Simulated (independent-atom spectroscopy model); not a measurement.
Simulated ion backscattering from a thin film (Rutherford cross sections with L'Ecuyer screening, mean atomic weights, no energy loss or resonances); ideal resolution, and atoms about as light as the ion give no peak. Conditions: 2 MeV ⁴He ions, scattering angle 170°.

Task: Which composition gives this spectrum?

| energy (keV) | relative intensity |
| --- | --- |
| 1700 | 82.7 |
| 1816 | 100.0 |

In this model the signal per atom, relative to the largest, is 0.414 for the peak at 1700, 1.00 for the peak at 1816.

A. Ho₂Tc₃
B. Ho₃Tc₄
C. HoTc₂
D. Ho₂Tc

Result: C. Assignments: 1700 Tc, 1816 Ho. Intensity over signal per atom gives Tc 82.7/0.414 ≈ 200, Ho 100.0/1.00 ≈ 100, in the ratio 2 : 1.
